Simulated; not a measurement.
HgS:
```cif
data_Hg2S2
_chemical_formula_sum 'Hg2 S2'
_space_group_name_H-M_alt 'P63mc'
_space_group_IT_number 186
_space_group_name_Hall 'P 6c -2c'
_cell_length_a 4.15768
_cell_length_b 4.15768
_cell_length_c 6.77766
_cell_angle_alpha 90.000
_cell_angle_beta 90.000
_cell_angle_gamma 120.000
loop_
_atom_site_label
_atom_site_type_symbol
_atom_site_symmetry_multiplicity
_atom_site_Wyckoff_symbol
_atom_site_fract_x
_atom_site_fract_y
_atom_site_fract_z
_atom_site_occupancy
Hg1 Hg 2 b 0.66667 0.33333 0.49910 1
S1 S 2 b 0.33333 0.66667 0.37590 1
```

PBEsol in a plane-wave PAW code gives no gap without spin–orbit coupling.

Problem. What happens when spin–orbit coupling is switched on?

Solution. The bands separate by about 0.05 eV at the sampled k-points (the smaller of the gaps on the k-mesh and on the standard path). This is an upper bound: no search for the edges was made, and the gap may be smaller or closed between these points.

Space group P6_3mc (wurtzite). The first step of the workflow began from a Materials Project structure, measured or hypothetical; the Crystallography Open Database copy checked does not list it. COD files the formula under space group No. 152, 154, 166, 216, so this cell is another polymorph or a model. Whether it is the stable phase at ambient conditions was not checked. Symmetry was held in the PBEsol relaxation; its stability against distortions is not shown here.

Potentials: the later of the program's two PAW sets.
